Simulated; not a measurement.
A relaxed structure of Be. These are r2SCAN (plane waves to 500 eV, PAW, scalar-relativistic) values and carry that method's errors.

```cif
data_Be2
_chemical_formula_sum 'Be2'
_space_group_name_H-M_alt 'P 1'
_space_group_IT_number 1
_cell_length_a 2.26376
_cell_length_b 2.26376
_cell_length_c 3.56396
_cell_angle_alpha 90.000
_cell_angle_beta 90.000
_cell_angle_gamma 120.000
loop_
_space_group_symop_operation_xyz
  'x, y, z'
loop_
_atom_site_label
_atom_site_type_symbol
_atom_site_fract_x
_atom_site_fract_y
_atom_site_fract_z
_atom_site_occupancy
Be1 Be 0.33333 0.66667 0.25000 1
Be2 Be 0.66667 0.33333 0.75000 1
```

Task: Determine the symmetry and give the standard cell with its independent sites.

Result: Space group P6₃/mmc (No. 194); a = b = 2.2638 Å, c = 3.5640 Å, α = β = 90.00°, γ = 120.00°

| atom | site | symmetry | x | y | z |
|---|---|---|---|---|---|
| Be | 2c | -6m2 | 0.3333 | 0.6667 | 0.2500 |

This is the hcp (Mg type).

Task: Give the shortest distances between elements (the closest pairs, up to four, under 3.6 Å).

Result: Be–Be 2.21 Å.

- Volume per atom: 7.91 Å³
- Density: 1.89 g/cm³
- Band gap: zero (metallic)
- Density of states at the Fermi level: about 0.037 states/eV/atom (0.05 eV Fermi–Dirac broadening, 23×23×13 k-mesh)

No spin polarisation in the result.

The run could not lose the symmetry of its start.

It was reached from a disturbed copy of a P6/mmm (No. 191) cell (AFLOW prototype A_hP1_191_a (A_f, as in Sn)), against which it lies -0.55 eV/atom.
